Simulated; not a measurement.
Sr (bcc (W type), space group No. 229) under volume change, the unnamed program at the LDA level (PAW), scaled uniformly.

```tsv
V (Å³/atom)	E − E(relaxed) (meV/atom)	P (GPa)
43.471	19.5	1.54
44.904	8.3	0.97
46.337	2.0	0.45
47.770	0.0	0.00
49.203	1.8	-0.40
50.636	7.0	-0.76
52.069	15.2	-1.07
```

What does a third-order Birch–Murnaghan fit give for V₀, B₀ and B′?

V₀ = 47.77 Å³/atom, B₀ = 14.2 GPa, B′ = 3.1.

Space group Im-3m (bcc (W type)). This is a known high-temperature phase of the composition, computed here at zero pressure and temperature. Symmetry was held in the LDA relaxation; whether a distortion lowers the energy is not shown. The volume lies over 15 % below that of the usual cell of this phase: another minimum, or an error of the functional.

Potentials: the earlier of the program's two PAW sets. The files were generated under PBE; for other functionals the program regenerates the frozen cores, and for LDA and PBEsol the local potential too.
